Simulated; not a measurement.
NbP (NbAs type, space group I4_1md)

```yaml
crystal:
  lattice:
    - [-1.66024, 1.66024, 5.64375]
    - [1.66024, -1.66024, 5.64375]
    - [1.66024, 1.66024, -5.64375]
  atoms:
    - { symbol: Nb, position: [0.99913, 0.99913, 0.00000] }
    - { symbol: Nb, position: [0.74913, 0.24913, 0.50000] }
    - { symbol: P, position: [0.41687, 0.41687, 0.00000] }
    - { symbol: P, position: [0.16687, 0.66687, 0.50000] }
```

Two coordinates are scanned: the volume, and the ratio of the stretch along z (the conventional c axis) to the stretch across it. Atoms keep their fractional coordinates.

The numbers are results of PBEsol (plane waves to 420 eV, PAW, scalar-relativistic), not measurements. k mesh 20×20×20 (Γ-centred), Fermi-Dirac smearing 0.05 eV. Compression counts positive. As the atoms are clamped, bonds stretch with the cell, which overstates energies and stresses. With partly filled bands, the response to shear is sensitive to the k mesh, so small differences along c/a are uncertain. At this level the bands of NbP touch or barely overlap. NbP is run without spin polarisation. The cell was built on the NbAs prototype, which is the known structure of NbP. NbP was relaxed with its symmetry unable to fall.

At one point of the scan the stress tensor (GPa) is:

```
   -4.1      0.0      0.0
    0.0     -4.1      0.0
    0.0      0.0     -3.5
```

Q: Which point is it?
A. V/V₀ = 1.020, (c/a)/(c/a)₀ = 1.040
B. V/V₀ = 1.020, (c/a)/(c/a)₀ = 0.960
C. V/V₀ = 1.000, (c/a)/(c/a)₀ = 0.920
D. V/V₀ = 1.020, (c/a)/(c/a)₀ = 1.000

A: D, V/V₀ = 1.020, (c/a)/(c/a)₀ = 1.000

(A scan under strain: stresses follow from slopes of the energy per volume, elastic moduli from its curvatures.)
